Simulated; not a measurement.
CdO:
```xyz
2
Lattice="0.0000 2.3540 2.3540 2.3540 0.0000 2.3540 2.3540 2.3540 0.0000" Properties=species:S:1:pos:R:3 pbc="T T T"
Cd     0.0000     0.0000     0.0000
O      2.3540     2.3540     2.3540
```

Relaxed with r²SCAN. Special points in fractions of this cell's reciprocal vectors: Γ (0.000, 0.000, 0.000); X (0.500, 0.000, 0.500); U (0.625, 0.250, 0.625); K (0.375, 0.375, 0.750); L (0.500, 0.500, 0.500); W (0.500, 0.250, 0.750).

### Question
List the band energies nearest the valence-band maximum at these points for r²SCAN (plane waves, PAW).

### Answer
In eV from the valence-band maximum; about four levels below and three above (degenerate sets whole), none deeper than 8.9 eV; … stands for higher levels left out; points with the same levels are listed once.

```tsv
k	below	above
Γ	-6.57 -6.57 -1.36 -1.36 -1.36	…
X	-5.91 -4.27 -2.31 -2.31	…
U	-6.19 -3.38 -2.84 -1.26	…
L	-6.36 -6.36 -3.81 0.00 0.00	…
W	-6.01 -2.98 -2.98 -1.81	…
```

Space group Fm-3m (rock salt). Symmetry was held in the r²SCAN relaxation; phonons on a q-mesh show no instability. Spin–orbit coupling is left out wherever it is not named.

Potentials: the earlier of the program's two PAW sets.
